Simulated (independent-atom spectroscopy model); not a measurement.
KPrS₂: calculated X-ray and electron spectroscopy data

Density 3.65 g/cm³ (from a cell in the Crystallography Open Database); formula mass 244 g/mol; mass fractions K 16.0 %, Pr 57.7 %, S 26.3 %.

**Photon attenuation.** Calculated by the mixture rule from the Elam, Ravel and Sieber tables (narrow beam).

```
hν (keV)  μ/ρ (cm²/g)  half-value layer (mm)  photo (%)  coherent (%)  incoherent (%)
   17.48        34.32                 0.0553       96.3           3.4             0.3
    17.8        32.68                 0.0581       96.2           3.5             0.3
      30        7.983                  0.238       91.3           7.2             1.5
    35.4        5.125                  0.371       88.9           8.8             2.4
    44.3        13.03                  0.146       96.6           2.4             1.0
      80        2.811                  0.676       91.2           4.3             4.5
   140.5       0.6908                   2.75       76.7           6.5            16.8
     200       0.3258                   5.83       60.1           7.3            32.6
     511      0.09694                   19.6       16.4           4.1            79.5
   661.7      0.08008                   23.7       10.7           3.0            86.3
```

**Electron mean free paths.** Calculated: TPP-2M for λ, Dirac partial waves of free atoms for elastic scattering, and the effective attenuation length L = λ(1 − 0.738 ω), ω being the single-scattering albedo. The TPP-2M gap parameter is set to 0, which shortens the paths if the solid is an insulator. Both formulas are extrapolated above 2 keV.

TPP-2M valence count per formula unit: 22; free-electron plasmon energy 16.5 eV.

```csv
energy (eV),inelastic λ (nm),elastic (nm),transport (nm),albedo,attenuation length (nm)
119,0.562,0.408,1.29,0.304,0.436
206,0.748,0.555,1.90,0.283,0.592
300,0.945,0.676,2.59,0.268,0.759
500,1.34,0.884,4.25,0.240,1.11
1200,2.60,1.46,11.9,0.179,2.25
1400,2.93,1.60,14.5,0.168,2.57
2000,3.89,2.00,23.3,0.143,3.48
8000,12.3,5.16,178,0.065,11.7
```

**X-ray optical constants.** Calculated from Henke scattering factors for independent atoms, n = 1 − δ + iβ; rough below about 100 eV and near edges. The attenuation length counts photoabsorption alone, and no critical angle is given where β exceeds 0.3 δ.

| hν (eV) | δ | β | attenuation length (μm) | critical angle (°) |
| --- | --- | --- | --- | --- |
| 91.84 | 1.761e-02 | 5.475e-03 | 0.196 | – |
| 392.4 | 2.608e-03 | 1.513e-03 | 0.166 | – |
| 524.9 | 1.673e-03 | 6.650e-04 | 0.283 | – |
| 668 | 1.065e-03 | 3.136e-04 | 0.471 | 2.64 |
| 1740 | 1.994e-04 | 5.277e-05 | 1.07 | 1.14 |
| 5414.7 | 2.175e-05 | 1.861e-06 | 9.79 | 0.378 |
| 6930.3 | 1.347e-05 | 2.071e-06 | 6.88 | 0.297 |
| 12900 | 4.131e-06 | 2.177e-07 | 35.1 | 0.165 |

The total electron density is 0.990 per Å³.
